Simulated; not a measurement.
HfRh:
Space group Pm-3m (No. 221); a = b = c = 3.274 Å, α = β = γ = 90.00°

| atom | site | symmetry | x | y | z |
|---|---|---|---|---|---|
| Hf | 1a | m-3m | 0.0000 | 0.0000 | 0.0000 |
| Rh | 1b | m-3m | 0.5000 | 0.5000 | 0.5000 |

Relaxed with PBE (plane waves, PAW). Indices refer to the conventional cell of Pm-3m, a = b = c = 3.2739 Å, α = β = γ = 90.00°.

### Question
Simulate the powder diffraction pattern (Cu Kα, λ = 1.54184 Å; lines above 1 %) up to 2θ = 90°.

### Answer
Simulated powder pattern, Cu Kα, λ = 1.54184 Å (kinematic, ideal powder, no thermal factors, no anomalous dispersion; the 30 strongest lines at most, above 1 %, up to 2θ = 90°):

| 2θ (°) | d (Å) | I/Imax (%) | hkl |
|---|---|---|---|
| 27.24 | 3.274 | 7.7 | (100) |
| 38.90 | 2.315 | 100 | (110) |
| 48.14 | 1.890 | 2.6 | (111) |
| 56.19 | 1.637 | 17 | (200) |
| 63.54 | 1.464 | 3.8 | (210) |
| 70.45 | 1.337 | 35 | (211) |
| 83.52 | 1.158 | 11 | (220) |
| 89.89 | 1.091 | 2.0 | (221)+(300) |

The workflow started from a Materials Project entry (that database holds measured and hypothetical structures alike); the Crystallography Open Database files this formula in space group No. 221, but the cells were not matched. Its standing as an ambient phase is unchecked. The PBE relaxation kept the symmetry of its start; of distortions, only those at the zone centre were tested. No spin polarisation was allowed. Spin–orbit coupling is left out wherever it is not named.

Potentials: the later of the program's two PAW sets.
